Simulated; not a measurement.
A starting guess for Ta₂O₅:

```
CELL_PARAMETERS angstrom
      6.36500     2.44000     0.00000
     -6.36500     2.44000     0.00000
     -1.44372     0.00000     5.36929
ATOMIC_POSITIONS crystal
  Ta 0.37800 0.09800 0.74900
  Ta 0.09800 0.37800 0.75100
  Ta 0.62200 0.90200 0.25100
  Ta 0.90200 0.62200 0.24900
  O  0.44300 0.66500 0.53100
  O  0.66500 0.44300 0.96900
  O  0.55700 0.33500 0.46900
  O  0.33500 0.55700 0.03100
  O  0.72100 0.13100 0.87500
  O  0.13100 0.72100 0.62500
  O  0.27900 0.86900 0.12500
  O  0.86900 0.27900 0.37500
  O  0.09900 0.09900 0.75000
  O  0.90100 0.90100 0.25000
```

Problem. What pressure and largest force component does DFT-r²SCAN with PAW potentials find here?

Solution. 0.4 GPa and 0.76 eV/Å.

Problem. Cell and atoms are relaxed under the start's symmetry. What changes?

Solution. The volume grows by 0.5 % and the energy changes by -10 meV/atom; space group C2/c. Structure at the end of this first relaxation, on a 5×5×5 k-mesh:
```
CELL_PARAMETERS angstrom
      6.40962     2.43281     0.08001
     -6.40962     2.43281    -0.08001
     -1.38635     0.00000     5.35550
ATOMIC_POSITIONS crystal
  Ta 0.38666 0.10607 0.76614
  Ta 0.10607 0.38666 0.73386
  Ta 0.61334 0.89393 0.23386
  Ta 0.89393 0.61334 0.26614
  O  0.44447 0.66502 0.52470
  O  0.66502 0.44447 0.97530
  O  0.55553 0.33498 0.47530
  O  0.33498 0.55553 0.02470
  O  0.72451 0.13436 0.87240
  O  0.13436 0.72451 0.62760
  O  0.27549 0.86564 0.12760
  O  0.86564 0.27549 0.37240
  O  0.10328 0.10328 0.75000
  O  0.89672 0.89672 0.25000
```

The start was typed in, not taken from a database. It has the B-Nb₂O₅ structure type, which Ta₂O₅ adopts in its high-pressure B polymorph. Whether it is the stable phase at ambient conditions was not checked. The r²SCAN relaxation kept the symmetry of its start; its stability against distortions is not shown here. The run is not spin-polarised. Spin–orbit coupling is left out wherever it is not named.

Potentials: the earlier of the program's two PAW sets. The files were generated under PBE; for other functionals the program regenerates the frozen cores, and for LDA and PBEsol the local potential too.
